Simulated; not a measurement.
A relaxed cell of SiGe is given with its symmetry left out. The cell was found from a structure generator's guess, not taken from experiment.

Computed with DFT PBE, scalar-relativistic, plane waves, PAW. Cutoff 420 eV, Γ-centred mesh, Gaussian smearing, no spin polarisation.

```
Si Ge
1.0
     3.95056    0.00000    0.00000
    -1.97528    3.42128    0.00000
     0.00000    0.00000   12.97327
Si Ge
4 4
Direct
  0.66667 0.33333 0.84408
  0.33333 0.66667 0.34408
  0.00000 0.00000 0.59325
  0.00000 0.00000 0.09326
  0.66667 0.33333 0.65587
  0.33333 0.66667 0.15587
  0.00000 0.00000 0.40679
  0.00000 0.00000 0.90679
```

Energies over the elements count from the elements' standard structures at the same level, with no fitted energy shifts.

(1) Find its symmetry and describe it.

(2) What is its formation energy per atom?

(3) Is it a metal?

Answers

(1) P6_3mc (No. 186). Conventional cell: a = 3.951 Å, c = 12.973 Å. Si on its first site is surrounded by 4 Ge at 2.42–2.44 Å; Si on its second site has 4 Ge at 2.42 Å; around Ge on its first site lie 4 Si at 2.42–2.44 Å; Ge on its second site has 4 Si at 2.42 Å.

(2) +0.029 eV/atom. The formation energy is too near zero to say whether this cell lies below the elements.

(3) No, the gap on the 12×12×4 mesh is 0.56 eV.

The last run used a 12×12×4 mesh (in the run's order of axes) for its 8-atom cell and Gaussian smearing of 0.02 eV. Kohn–Sham gaps at this level usually fall short of measured ones. A later test with randomly moved atoms came back to the same energy, though modes that don't fit the test's cell weren't probed.

Wall time of the runs with 8 atoms in the input, where recorded: PBE single point, 3.2 s; PBE cell relaxation, 31 s. They ran on 4 threads of Arm Neoverse V1. Launch command: `dft run input.yaml --threads 4 --pin off --max-ram 8192MiB --backend cpu --events-out ev --progress --plain --runs-dir out`. The times give a sense of scale, and aren't a controlled comparison. The hosts were shared with other jobs. The program was a development build.
